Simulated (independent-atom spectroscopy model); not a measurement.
# Electron backscattering and penetration of SrNd₅S₈

Material: SrNd₅S₈, density 5.484 g/cm³ (from a DFT-relaxed cell). Monte Carlo simulation with 6000 electron tracks, free-atom Dirac elastic cross sections and the Joy-Luo stopping power; no straggling, secondaries or channelling.

Beam tilt 0° from the normal.

| beam (keV) | backscatter coefficient | mean exit energy / beam energy | depth holding 99 % of tracks (nm) | median deposition depth (nm) | radius holding 90 % of exits (nm) |
| --- | --- | --- | --- | --- | --- |
| 2 | 0.34 | 0.70 | 53 | 15 | 24 |
| 3 | 0.34 | 0.72 | 92 | 28 | 44 |
| 20 | 0.37 | 0.72 | 1700 | 510 | 920 |

Run: 0.77 s of CPU time on 1 thread of Intel(R) Xeon(R) Processor @ 2.60GHz (shared host), peak memory 0.87 GiB.
